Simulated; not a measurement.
**AcC2 in the CaC2-type structure**

Method: r²SCAN, scalar-relativistic; no spin polarisation; PAW, 600 eV, Γ-centred 12×12×12 mesh, 0.05 eV Gaussian smearing; PAW files: the program's generated set soft_2.

```
Ac C
1.0
    -2.04912    2.04912    3.39868
     2.04912   -2.04912    3.39868
     2.04912    2.04912   -3.39868
Ac C
1 2
Direct
  0.00000 0.00000 0.00000
  0.40521 0.40521 0.00000
  0.59479 0.59479 0.00000
```

This is a trial structure made by placing the elements on a prototype's sites, so it needn't be the stable form.

Cell and atoms are those of this level's equilibrium.

The cell has space group I4/mmm (read at 0.01 Å). In it the stress is 0.00, 0.00, 0.01, 0.00, 0.00, 0.00 GPa and the largest force component 0.001 eV/Å. Each change below starts from this cell, without further relaxation. Stress is in GPa, positive in compression, in the order xx, yy, zz, yz, xz, xy; energies are counted from the cell above and are free energies with the smearing's entropy, which match forces and stress in a metal.

Question: What happens when atom 3 (C) is moved by 0.20 Å along z?

Answer: The energy changes by 911.3 meV per cell, and the force on it along the shift is -7.673 eV/Å (−F/u = 38.37 eV/Å²). Stress: 0.01, 0.01, -19.88, 0.00, 0.00, 0.00.
| atom | Fx (eV/Å) | Fy | Fz |
| --- | --- | --- | --- |
| Ac1 | 0.000 | 0.000 | 1.054 |
| C2 | 0.000 | 0.000 | 6.620 |
| C3 | 0.000 | 0.000 | -7.673 |
In a harmonic crystal the energy would rise by −½F·u = ½ × 38.37 × 0.20² eV = 767.3 meV, close to the run's value; the rest is anharmonic or numerical.

Question: What stress follows from an engineering strain of -2 % in yz, atoms carried along?

Answer: 0.00, 0.00, -0.01, 0.36, 0.00, 0.00 GPa; the energy changes by 1.3 meV per cell.
| atom | Fx (eV/Å) | Fy | Fz |
| --- | --- | --- | --- |
| Ac1 | 0.000 | 0.000 | 0.000 |
| C2 | 0.000 | 0.020 | 0.005 |
| C3 | 0.000 | -0.020 | -0.005 |
The change of the stress over the strain gives a clamped-atom stiffness of about 17.9 GPa for this component.
In a harmonic crystal the energy would rise by V(½Cε² − σ₀ε), with σ₀ the stress of the unstrained cell, = 1.3 meV, which matches.

Question: All atoms and the cell are disturbed at random:
```
CELL_PARAMETERS angstrom
-1.99120 1.98396 3.35590
2.01771 -2.07435 3.42638
2.03947 2.12262 -3.41040
ATOMIC_POSITIONS crystal
Ac 0.00235 0.99127 0.99070
C 0.37513 0.42426 0.99060
C 0.62251 0.58446 0.01869
```
Give the energy change, the stress and the forces.

Answer: 142.2 meV per cell; stress 1.99, 1.07, -2.99, 0.50, 0.02, -1.85 GPa.
| atom | Fx (eV/Å) | Fy | Fz |
| --- | --- | --- | --- |
| Ac1 | 0.360 | -0.087 | -0.091 |
| C2 | -0.642 | 0.909 | 1.046 |
| C3 | 0.282 | -0.822 | -0.955 |

These numbers lack spin–orbit coupling. The cell is a metal with an odd number of electrons, and spin polarisation wasn't tried.

Timing: 4 timed runs behind this (r2SCAN single point; inputs of 3 atoms) took 18 to 85 s of wall time each, on 4 threads (processor not recorded). The program was a development build.
